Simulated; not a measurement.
**From a trial cell to the properties of CsCl-type PaZn**

The computed numbers are results of PBEsol, scalar-relativistic (collinear spin) in a plane-wave PAW code at 420 eV, 10×10×10 k-mesh, Gaussian smearing of 0.05 eV; PAW files: the program's generated set soft_2.

The cell came from substitution into a structure type; no database entry of this phase was matched, which doesn't show that none exists.

Starting cell:

```
Pa Zn
1.0
     3.54411    0.00000    0.00000
     0.00000    3.54411    0.00000
     0.00000    0.00000    3.54411
Pa Zn
1 1
Direct
  0.00000 0.00000 0.00000
  0.50000 0.50000 0.50000
```

Starting moments (μB, in the order of the atoms): 2.0, 0.0.

The first steps of the search for zero pressure:

| run | level | k-mesh | kind | V (Å³/atom) | P (GPa) | gap on the mesh (eV) | largest moment (μB) |
| --- | --- | --- | --- | --- | --- | --- | --- |
| 1 | PBEsol | 10×10×10 | fixed cell | 22.26 | -6.5 | metal | 0.36 |

Question: At which volume does PBEsol reach zero pressure?

Answer: 20.55 Å³/atom, about 7.7 % under the start.

The steps that followed:

| run | level | k-mesh | kind | V (Å³/atom) | P (GPa) | E − E(final) (meV/atom) | gap on the mesh (eV) | largest moment (μB) |
| --- | --- | --- | --- | --- | --- | --- | --- | --- |
| 2 | PBEsol | 10×10×10 | fixed cell | 21.29 | -3.2 | 8.3 | metal | 0.19 |
| 3 | PBEsol | 10×10×10 | fixed cell | 20.55 | 0.0 | 0.0 | metal | 0.00 |

The final structure (symmetry read at 0.01 Å). It takes space group Pm-3m (No. 221, cubic). The conventional cell has a = 3.451 Å, b = 3.451 Å, c = 3.451 Å, α = 90.00°, β = 90.00°, γ = 90.00°. Pa (site symmetry m-3m) is surrounded by 8 Zn at 2.99 Å. Zn (site symmetry m-3m) is surrounded by 8 Pa at 2.99 Å. (Shells end 15 % past the nearest neighbour.)

At the final geometry the gap, band path included, is zero (metallic) and no site carries a moment. Against the elements' standard states, run alike and uncorrected, the formation energy is 0.19 eV/atom, so this structure is unstable against them at this level. The runs in the table took roughly 1.2 core-minutes.

**What lies behind the numbers.**

The calculation's cell holds 25 valence electrons, an odd number. Without magnetic order each band takes two, so one stays part-filled and the crystal must be a metal. (Only strong correlation, outside this picture, could make a Mott insulator of it.)

Spin–orbit coupling, which matters for such heavy elements, is left out. The run wasn't fully tested for a lower electronic state. The starting moments died out; a magnetic state reached from other starts isn't excluded.
